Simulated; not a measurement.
PbS (rock salt, Fm-3m) at seven volumes, PBEsol in a plane-wave PAW code, shape and atoms relaxed at each. One row is withheld.

| V (Å³/atom) | P (GPa) |
|---|---|
| 23.394 | 6.68 |
| 24.165 | 4.02 |
| 24.937 | 1.96 |
| 25.708 | 0.00 |
| 26.479 | -1.66 |
| 27.250 | -3.08 |
| 28.022 | ? |

Fit the shown pressures and predict the withheld one.

P = (3/2)B₀(x^(7/2) − x^(5/2))[1 + (3/4)(B′ − 4)(x − 1)] with x = (V₀/V)^(2/3). Least squares on the six rows gives V₀ = 25.706 Å³/atom, B₀ = 59.0 GPa, B′ = 3.82. At V = 28.022, x = 0.9441 and P = -4.32 GPa. The run itself gave -4.29 GPa.

Symmetry was held in the PBEsol relaxation. Spin–orbit coupling is left out wherever it is not named.

Potentials: the earlier of the program's two PAW sets. The files were generated under PBE; for other functionals the program regenerates the frozen cores, and for LDA and PBEsol the local potential too.
